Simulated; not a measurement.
A starting guess for AlSn₄Se₈:

```yaml
crystal:
  lattice:
    - [7.70000, 0.00000, 0.00000]
    - [-3.85000, 6.66840, 0.00000]
    - [0.00000, 0.00000, 5.37560]
  atoms:
    - { symbol: Se, position: [0.33333, 0.16667, 0.73160] }
    - { symbol: Se, position: [0.33333, 0.66667, 0.73160] }
    - { symbol: Se, position: [0.83333, 0.16667, 0.73160] }
    - { symbol: Se, position: [0.83333, 0.66667, 0.73160] }
    - { symbol: Sn, position: [0.00000, 0.00000, 0.00000] }
    - { symbol: Sn, position: [0.00000, 0.50000, 0.00000] }
    - { symbol: Sn, position: [0.50000, 0.00000, 0.00000] }
    - { symbol: Sn, position: [0.50000, 0.50000, 0.00000] }
    - { symbol: Se, position: [0.16667, 0.33333, 0.26840] }
    - { symbol: Se, position: [0.16667, 0.83333, 0.26840] }
    - { symbol: Se, position: [0.66667, 0.33333, 0.26840] }
    - { symbol: Se, position: [0.66667, 0.83333, 0.26840] }
    - { symbol: Al, position: [0.00000, 0.00000, 0.50000] }
```

Q: What pressure and largest force component does the unnamed program at the PBE+D3(BJ) level (PAW) find here?

A: 15.8 GPa and 1.79 eV/Å.

Q: Cell and atoms are relaxed under the start's symmetry. What changes?

A: The volume grows by 16.4 % and the energy changes by -254 meV/atom; space group P-3m1. Structure at the end of this first relaxation, on a 5×5×6 k-mesh:
```yaml
crystal:
  lattice:
    - [7.70403, 0.00000, 0.00000]
    - [-3.85201, 6.67188, 0.00000]
    - [0.00000, 0.00000, 6.24906]
  atoms:
    - { symbol: Se, position: [0.33466, 0.16733, 0.71823] }
    - { symbol: Se, position: [0.33333, 0.66667, 0.74250] }
    - { symbol: Se, position: [0.83267, 0.16733, 0.71823] }
    - { symbol: Se, position: [0.83267, 0.66534, 0.71823] }
    - { symbol: Sn, position: [0.00000, 0.00000, 0.00000] }
    - { symbol: Sn, position: [0.00000, 0.50000, 0.00000] }
    - { symbol: Sn, position: [0.50000, 0.00000, 0.00000] }
    - { symbol: Sn, position: [0.50000, 0.50000, 0.00000] }
    - { symbol: Se, position: [0.16733, 0.33466, 0.28177] }
    - { symbol: Se, position: [0.16733, 0.83267, 0.28177] }
    - { symbol: Se, position: [0.66667, 0.33333, 0.25750] }
    - { symbol: Se, position: [0.66534, 0.83267, 0.28177] }
    - { symbol: Al, position: [0.00000, 0.00000, 0.50000] }
```

The cell is a constructed one: 1T-SnSe₂ with Al intercalated between the layers, one Al for four SnSe₂ cells; neither database checked (COD, Materials Project) lists it. Its standing as an ambient phase is unchecked. The PBE+D3(BJ) relaxation kept the symmetry of its start; whether a distortion lowers the energy is not shown. Scalar-relativistic: spin–orbit coupling is off unless named, which matters more the heavier the elements.

Potentials: the later of the program's two PAW sets.
